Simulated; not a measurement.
CaC$_{2}$ in space group C2/c (No. 15; Ca on 4e, C on 8f) under volume change, r²SCAN (plane waves, PAW), shape and atoms relaxed at each volume.

```json
[
 {"V (Å³/atom)": "14.630", "E − E(relaxed) (meV/atom)": "25.8", "P (GPa)": "6.18", "gap on the k-mesh (eV)": "1.94"},
 {"V (Å³/atom)": "15.112", "E − E(relaxed) (meV/atom)": "10.9", "P (GPa)": "3.81", "gap on the k-mesh (eV)": "2.05"},
 {"V (Å³/atom)": "15.594", "E − E(relaxed) (meV/atom)": "2.6", "P (GPa)": "1.77", "gap on the k-mesh (eV)": "2.18"},
 {"V (Å³/atom)": "16.077", "E − E(relaxed) (meV/atom)": "0.0", "P (GPa)": "0.00", "gap on the k-mesh (eV)": "2.31"},
 {"V (Å³/atom)": "16.559", "E − E(relaxed) (meV/atom)": "2.4", "P (GPa)": "-1.55", "gap on the k-mesh (eV)": "2.44"},
 {"V (Å³/atom)": "17.041", "E − E(relaxed) (meV/atom)": "9.0", "P (GPa)": "-2.88", "gap on the k-mesh (eV)": "2.56"},
 {"V (Å³/atom)": "17.523", "E − E(relaxed) (meV/atom)": "19.4", "P (GPa)": "-4.01", "gap on the k-mesh (eV)": "2.70"}
]
```

Question: What does a third-order Birch–Murnaghan fit give for V₀, B₀ and B′?

Answer: V₀ = 16.07 Å³/atom, B₀ = 54.9 GPa, B′ = 3.8.

Question: How does the gap respond to pressure near equilibrium?

Answer: dE_g/d ln V ≈ 4.2 eV, so dE_g/dP = −(dE_g/d ln V)/B₀ ≈ -77 meV/GPa (for the gap sampled on this mesh).

The first step of the workflow began from a Materials Project structure, measured or hypothetical; the Crystallography Open Database copy checked does not list it. COD files the formula under space group No. 2, so this cell is another polymorph or a model. Its standing as an ambient phase is unchecked. Symmetry was held in the r²SCAN relaxation; its stability against distortions is not shown here.

Potentials: the later of the program's two PAW sets.
